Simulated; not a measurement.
**MgSnP2 in 12 trial structures**

MgSnP2 was placed in 12 structures, borrowed from other compounds or built from prototypes, and relaxed with PBEsol and then r2SCAN+rVV10, symmetry kept. Energies are static, from a final single point; gaps are the least over its mesh and special points. All cells are spin-unpolarised, without nuclear motion, and some may be hypothetical.

| start | ends in | volume (Å³/atom) | energy, r2SCAN+rVV10 (meV/atom) | gap, r2SCAN+rVV10 (eV) | shaken (PBEsol) |
| --- | --- | --- | --- | --- | --- |
| ordering on zincblende (d) | R3m | 24.88 | 79 | 0.06 | returns (8 atoms) |
| LiGaO2 type (No. 166) | R-3m | 19.66 | 154 | metal | returns (8 atoms) |
| ordering on wurtzite | Pmc2_1 | 24.78 | 12 | 1.09 | returns (8 atoms) |
| ordering on wurtzite (b) | Pmn2_1 | 24.94 | 79 | 0.34 | returns (8 atoms) |
| ordering on zincblende (b) | P-4m2 | 24.68 | 19 | 1.00 | returns (8 atoms) |
| ordering on zincblende (f) | R3m | 24.94 | 248 | metal | not tested |
| ordering on zincblende | I-42d | 24.80 | 0 | 1.78 | returns (8 atoms) |
| ordering on wurtzite (c) | P3m1 | 24.91 | 82 | metal | returns (8 atoms) |
| ordering on zincblende (e) | P-4m2 | 25.12 | 180 | metal | undecided on its mesh |
| MgZrN2 type (No. 141) | I4_1/amd | 19.71 | 167 | metal | returns (8 atoms) |
| ordering on wurtzite (d) | P3m1 | 24.46 | 247 | metal | falls 14 meV |
| ordering on zincblende (c) | Pmn2_1 | 24.94 | 59 | 0.81 | returns (8 atoms) |

Energies count from the lowest cell; the last column tells what a randomly displaced small cell does when relaxed without symmetry, which tests only the distortions that fit it.

Of the symmetric cells the lowest is the one started from ordering on zincblende, which ends in I-42d (No. 122), 12 meV an atom below the next (ordering on wurtzite). Other structures, not tried here, could lie lower.

The falls are PBEsol's, in meV an atom on the shaken cell's own mesh; a cell that falls isn't a minimum, and its place in the table may change once it distorts.

The cells in order of energy (the first three):
- ordering on zincblende: I-42d, 24.80 Å³ an atom. Mg is surrounded by 4 P at 2.54 Å; P is surrounded by 2 Sn at 2.51 Å and 2 Mg at 2.54 Å; Sn is surrounded by 4 P at 2.51 Å.
- ordering on wurtzite: Pmc2_1, 24.78 Å³ an atom. Mg has 4 P at 2.51–2.55 Å; Sn has 4 P at 2.50–2.53 Å; P has 2 Sn at 2.53 Å and 2 Mg at 2.55 Å; P has 2 Sn at 2.50–2.52 Å and 2 Mg at 2.51 Å.
- ordering on zincblende (b): P-4m2, 24.68 Å³ an atom. Mg is surrounded by 4 P at 2.52 Å; P is surrounded by 2 Mg at 2.52 Å and 2 Sn at 2.53 Å; Sn is surrounded by 4 P at 2.53 Å.

The lowest symmetric cell:
```yaml
crystal:
  lattice:
    - [-2.94205, 2.94205, 5.72977]
    - [2.94205, -2.94205, 5.72977]
    - [2.94205, 2.94205, -5.72977]
  atoms:
    - { symbol: Mg, position: [0.00000, 0.00000, 0.00000] }
    - { symbol: P, position: [0.37500, 0.37843, 0.50343] }
    - { symbol: Mg, position: [0.75000, 0.25000, 0.50000] }
    - { symbol: P, position: [0.12843, 0.62500, 0.00343] }
    - { symbol: Sn, position: [0.50000, 0.50000, 0.00000] }
    - { symbol: P, position: [0.87500, 0.87157, 0.49657] }
    - { symbol: Sn, position: [0.25000, 0.75000, 0.50000] }
    - { symbol: P, position: [0.62157, 0.12500, 0.99657] }
```

Spin-orbit coupling is left out, which matters wherever the heavy atoms make up the band edges.

Wall-clock times with 4 to 8 atoms in the input: r2SCAN+rVV10 single point (12 runs), 12 to 64 s each; PBEsol relaxation (23 runs), 12 s to 5 min each; r2SCAN+rVV10 relaxation (12 runs), 27 s to 2.8 min each. They ran on 2 to 4 threads of various AMD EPYC, Arm Neoverse and Intel Xeon processors. Launch command of the longest: `dft run input.yaml --threads 2 --pin off --max-ram 2211MiB --backend cpu --events-out ev --progress --plain --runs-dir out`. Each time covers all that its run computed. The hosts were shared, and the program was a development build.
